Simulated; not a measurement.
Relaxed Cu₃Au (Cu3Au type):

```yaml
crystal:
  lattice:
    - [7.56101, 0.00000, 0.00000]
    - [3.78050, 3.78050, 0.00000]
    - [3.78050, 0.00000, 3.78050]
  atoms:
    - { symbol: Cu, position: [0.50000, 0.50000, 0.50000] }
    - { symbol: Cu, position: [0.00000, 0.50000, 0.50000] }
    - { symbol: Cu, position: [0.00000, 0.50000, 0.00000] }
    - { symbol: Cu, position: [0.50000, 0.50000, 0.00000] }
    - { symbol: Cu, position: [0.00000, 0.00000, 0.50000] }
    - { symbol: Cu, position: [0.50000, 0.00000, 0.50000] }
    - { symbol: Au, position: [0.00000, 0.00000, 0.00000] }
    - { symbol: Au, position: [0.50000, 0.00000, 0.00000] }
```

The atoms are displaced by Q × the pattern below (from a DFPT mode at R = (0.5, 0.5, 0.5), largest move 1; Q in Å), at fixed cell. It is one choice among 3 degenerate patterns. (q is in reciprocal vectors of the primitive cell; the cell shown is doubled to hold the pattern.)

```
atom      x       y       z
----  -----  ------  ------
Cu3   0.000   1.000   0.000
Cu4   0.000  -1.000   0.000
Cu5   0.000   0.000  -1.000
Cu6   0.000   0.000   1.000
```

Atoms not listed stay in place.

All values below come from PBE (plane waves to 420 eV, PAW, scalar-relativistic). k mesh 12×12×12 (Γ-centred), Fermi-Dirac smearing 0.05 eV. Energies are smeared free energies. Compression counts positive. With partly filled bands, energies and forces of such displacements shift with the k mesh and the smearing. Cu3Au is run without spin polarisation. Cu3Au was relaxed with its symmetry unable to fall. Spin-orbit coupling is left out, though Au is heavy. ΔE is measured from the undisplaced structure.

```json
[
 {"Q (Å)": "-0.180", "P (GPa)": "1.6", "−dE/dQ from forces (eV/Å)": "3.144", "ΔE (eV/cell)": "?"},
 {"Q (Å)": "-0.150", "P (GPa)": "1.1", "−dE/dQ from forces (eV/Å)": "2.599", "ΔE (eV/cell)": "?"},
 {"Q (Å)": "-0.120", "P (GPa)": "0.7", "−dE/dQ from forces (eV/Å)": "2.066", "ΔE (eV/cell)": "0.123"},
 {"Q (Å)": "-0.090", "P (GPa)": "0.4", "−dE/dQ from forces (eV/Å)": "1.541", "ΔE (eV/cell)": "0.069"},
 {"Q (Å)": "-0.060", "P (GPa)": "0.2", "−dE/dQ from forces (eV/Å)": "1.024", "ΔE (eV/cell)": "?"},
 {"Q (Å)": "-0.030", "P (GPa)": "0.1", "−dE/dQ from forces (eV/Å)": "0.511", "ΔE (eV/cell)": "0.008"},
 {"Q (Å)": "0.000", "P (GPa)": "0.0", "−dE/dQ from forces (eV/Å)": "0.000", "ΔE (eV/cell)": "0.000"},
 {"Q (Å)": "0.030", "P (GPa)": "0.1", "−dE/dQ from forces (eV/Å)": "-0.511", "ΔE (eV/cell)": "0.008"},
 {"Q (Å)": "0.060", "P (GPa)": "0.2", "−dE/dQ from forces (eV/Å)": "-1.024", "ΔE (eV/cell)": "?"},
 {"Q (Å)": "0.090", "P (GPa)": "0.4", "−dE/dQ from forces (eV/Å)": "-1.541", "ΔE (eV/cell)": "0.069"},
 {"Q (Å)": "0.120", "P (GPa)": "0.7", "−dE/dQ from forces (eV/Å)": "-2.066", "ΔE (eV/cell)": "0.123"},
 {"Q (Å)": "0.150", "P (GPa)": "1.1", "−dE/dQ from forces (eV/Å)": "-2.599", "ΔE (eV/cell)": "?"},
 {"Q (Å)": "0.180", "P (GPa)": "1.6", "−dE/dQ from forces (eV/Å)": "-3.144", "ΔE (eV/cell)": "?"}
]
```

Q: Fill in the missing entries.

A: 
- -0.180, ΔE (eV/cell): 0.279
- -0.150, ΔE (eV/cell): 0.193
- -0.060, ΔE (eV/cell): 0.031
- 0.060, ΔE (eV/cell): 0.031
- 0.150, ΔE (eV/cell): 0.193
- 0.180, ΔE (eV/cell): 0.279

(A displaced cell: forces are minus the slopes of the energy, force constants its curvatures, and phonons follow from these.)
